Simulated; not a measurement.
## Sensitivity of the gradients in TlCl with Na replacing Tl to the input

Cell: a supercell of TlCl (CsCl type, Pm-3m) built from a COD entry (the entry's cell lengths or inner coordinates differ somewhat from later room-temperature determinations), with all atoms left at the host's positions.

```cif
data_NaTl15Cl16
_symmetry_space_group_name_H-M 'Fm-3m'
_symmetry_Int_Tables_number 225
_cell_length_a 15.3360
_cell_length_b 15.3360
_cell_length_c 15.3360
_cell_angle_alpha 90.000
_cell_angle_beta 90.000
_cell_angle_gamma 90.000
loop_
_atom_site_label
_atom_site_type_symbol
_atom_site_symmetry_multiplicity
_atom_site_Wyckoff_symbol
_atom_site_fract_x
_atom_site_fract_y
_atom_site_fract_z
Na Na 4 a 0.0000 0.0000 0.0000
Tl2 Tl 24 d 0.0000 0.2500 0.2500
Tl5 Tl 8 c 0.2500 0.2500 0.2500
Tl8 Tl 24 e 0.2500 0.5000 0.5000
Tl12 Tl 4 b 0.5000 0.5000 0.5000
Cl17 Cl 32 f 0.1250 0.1250 0.1250
Cl21 Cl 32 f 0.3750 0.3750 0.3750
```

One atom of each set is listed; the run and its k-mesh use a cell of 32 atoms with edges of 10.84, 10.84, 10.84 Å.

Reference run. Level of theory: DFT, PBE, plane waves and PAW, scalar-relativistic, 420 eV cutoff, Γ-centred 2×2×2 k-points, Fermi–Dirac smearing 0.01 eV.

(1) The input is changed as follows: `scf.occupations.width`: 0.01 → 0.15; `scf.n_extra_bands`: not typed → 1. What happens to V_zz (10²¹ V/m²) and η?

## Answers

(1) 

```
site  V_zz reference  η reference  V_zz changed  η changed
  Na            0.00            –          0.00          –
 Tl2          -0.027         0.72        -0.026       0.76
 Tl8          -0.060         0.00        -0.059       0.00
Cl17           0.056         0.00         0.055       0.00
Cl21           0.053         0.00         0.053       0.00
```

No V_zz moves by more than 0.01. Other sites without a gradient aren't listed. The gap of 2.2 eV is far wider than the smearing, so the levels stay full or empty whatever the smearing's form; with a small gap this would fail. SCF iterations: 6 and 7.

On the reference run: The defect repeats with the cell of 32 atoms, so it feels its images: sites between two images don't show the values beside a lone defect, and zeros or small values of η there can come from the images' arrangement. Spin–orbit coupling is left out, which by the program's warning shifts gradients at and beside heavy atoms such as Tl by some per cent, and by up to a factor of two. The neighbours have not yet relaxed around the defect (largest force 0.20 eV/Å), so a real crystal will differ.

Run times: of two timed runs behind this (inputs of 32 atoms), the shorter took 32 s of wall time and the longer 40 s, on one thread of Intel Xeon Platinum 8488C (Sapphire Rapids). Launch command: `dft run input.yaml --threads 1 --pin off --max-ram 3072MiB --backend cpu --events-out ev --progress --plain --runs-dir out`. The machines were shared with other jobs. The program was a development build.
